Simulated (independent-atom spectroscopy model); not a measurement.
**Ion backscattering of CaGaBO₄**

Material: CaGaBO₄, density 3.151 g/cm³ (from a DFT-relaxed cell). Simulated ion backscattering from a thin film (Rutherford cross sections with L'Ecuyer screening, mean atomic weights, no energy loss or resonances); ideal resolution, and atoms about as light as the ion give no peak.

Input settings:

```yaml
task: "rbs"
elements: ["Ca", "Ga", "B", "O"]
counts: [1, 1, 1, 4]
density: 3.151   # g/cm^3
ion: "He"
ion_energy: 1.5   # MeV
scattering_angle: 150   # deg
```

Conditions: 1.5 MeV ⁴He ions, scattering angle 150°.

| energy (keV) | assignment | relative intensity | kinematic factor | cross section (b/sr) |
| --- | --- | --- | --- | --- |
| 350 | B | 2.0 | 0.2334 | 0.0510 |
| 577 | O | 24.1 | 0.3848 | 0.151 |
| 1032 | Ca | 41.3 | 0.6879 | 1.04 |
| 1210 | Ga | 100.0 | 0.8069 | 2.51 |

Task: How do the shares of the listed intensity compare with the atomic fractions?

Result: Ga: 59.8 % of the intensity, 14.3 % of the atoms; Ca: 24.7 % of the intensity, 14.3 % of the atoms; O: 14.4 % of the intensity, 57.1 % of the atoms; B: 1.2 % of the intensity, 14.3 % of the atoms. The Rutherford cross section grows roughly as Z².
